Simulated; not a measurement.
# Notes on Pa

```
CELL_PARAMETERS angstrom
1.67169 2.89545 0.00000
-1.67169 2.89545 0.00000
0.00000 0.00000 10.82700
ATOMIC_POSITIONS crystal
Pa 0.00000 0.00000 0.00000
Pa 0.00000 0.00000 0.50000
Pa 0.33333 0.33333 0.75000
Pa 0.66667 0.66667 0.25000
```

Single point with r2SCAN, no spin polarisation. Cutoff 500 eV, PAW datasets, 12×12×3 Γ-centred k mesh, fermi-dirac filling (width 0.0158 eV).

Task: What happens at the Fermi level?

Result: It is a metal, with about 7.8 states/eV a cell as the mean within 0.25 eV of the Fermi level, mostly Pa f (66 %) and Pa d (27 %).

Task: Is the cell too large or too small?

Result: The pressure is -3.8 GPa (compression positive), so with the atoms held at these fractions the cell would first shrink. The principal stresses -6.8, -6.8, 2.1 GPa differ, so its shape would change too.

Task: What do density and ELF say about some of the short contacts?

Result: Pa–Pa at 3.32 Å: least valence density 0.17 e/Å³ and ELF 0.31 there. These are pseudo-fields; inside the PAW spheres they differ from the all-electron ones.

Origin: a known structure type with other elements, at an estimated volume, so it need not be a known compound. Caveats: many states at the Fermi level without spin polarisation, so a magnetic state may lie lower.

Time and hardware: the run behind this (4 atoms in its input) needed 41 s (wall time) on one thread (processor not recorded). The program was a development build.
